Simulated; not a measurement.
An input:

Input:
```yaml
crystal:
  lattice:
    - [2.2716021899, 1.3115101358, 3.9600837873]
    - [-2.2716021899, 1.3115101358, 3.9600837873]
    - [0.0, -2.6230202717, 3.9600837873]
  atoms:
    - { symbol: Bi, position: [0.237, 0.237, 0.237] }
    - { symbol: Bi, position: [0.763, 0.763, 0.763] }
kpoints:
  mp_grid: { grid: [9, 9, 9] }
basis: { xc_grid: 2 }
hamiltonian:
  xc: pbe
  dispersion: d3bj
  pseudopotentials: { paw: { folder: ./paw }, kind: paw }
scf:
  occupations: { method: gaussian, width: 0.1 }
relax:
  f_tol: 0.02
  max_steps: 150
  cell: {}
output: { eigenvalues: true }
```

Q: How many symmetry operations and irreducible k-points will the run report?

A: 12 operations, 85 of 729 k-points.

Q: With a cutoff of 420 eV, how many plane waves at Γ?

A: 1381.

It took very roughly 40 core-seconds on shared server cores.

Space group R-3m (A7 (α-As type)). The cell was relaxed with PBE+D3(BJ) under the symmetry of its start. The pairwise dispersion correction was not fitted to metals. Spin–orbit coupling is left out wherever it is not named.

Potentials: the earlier of the program's two PAW sets.

The program is a plane-wave DFT code.
